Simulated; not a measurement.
Method: DFT PBE, scalar-relativistic, plane waves, PAW.

Plane waves to 420 eV, a k mesh through Γ of 10×10×10 on the computed 4-atom cell and Gaussian smearing (0.10 eV); no spin polarisation.

Structure with the computed forces (eV/Å) in the last three columns:

```xyz
4
Lattice="3.8596 0.0000 0.0000 0.0000 3.8596 0.0000 0.0000 0.0000 3.8596" Properties=species:S:1:pos:R:3:forces:R:3 pbc="T T T" pressure_GPa=0.20
Ti   -0.0170   -0.2185   -0.0510    0.0990    1.2520    0.2960
Ru    1.9298    1.9298    0.0000   -0.0650   -0.7620    0.0660
Ru    1.9298    0.0000    1.9298   -0.0560    0.2800   -0.1670
Ru    0.0000    1.9298    1.9298    0.0220   -0.7690   -0.1950
```

Stress tensor (GPa, compression positive):

```
 0.37  0.15  0.04
 0.15 -0.12  0.44
 0.04  0.44  0.36
```

Spin polarisation was left out, and a magnetic state may lie lower.

The PBE single point behind this (4 atoms in its input) needed 92 s of wall time on one thread (processor not recorded). The program was a development build.
